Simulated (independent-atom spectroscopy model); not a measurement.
GaCuSeS: ion backscattering

Material: GaCuSeS, density 4.982 g/cm³ (from a DFT-relaxed cell). Calculated for a thin film: kinematic factor at the mean atomic weight, Rutherford cross section in the laboratory frame with L'Ecuyer screening, area = atoms × cross section. Energy loss, isotope splitting and nuclear resonances are left out, resolution is ideal, and atoms about as light as the ion give no peak.

Conditions: 1 MeV ⁴He ions, scattering angle 165°.

```tsv
energy (keV)	assignment	relative intensity	kinematic factor	cross section (b/sr)
610	S	21.7	0.6105	1.33
780	Cu	72.7	0.7804	4.44
798	Ga	83.1	0.7977	5.07
819	Se	100.0	0.8192	6.10
```

Problem. How do the shares of the listed intensity compare with the atomic fractions?

Solution. Se: 36.0 % of the intensity, 25.0 % of the atoms; Ga: 29.9 % of the intensity, 25.0 % of the atoms; Cu: 26.2 % of the intensity, 25.0 % of the atoms; S: 7.8 % of the intensity, 25.0 % of the atoms. The Rutherford cross section grows roughly as Z².
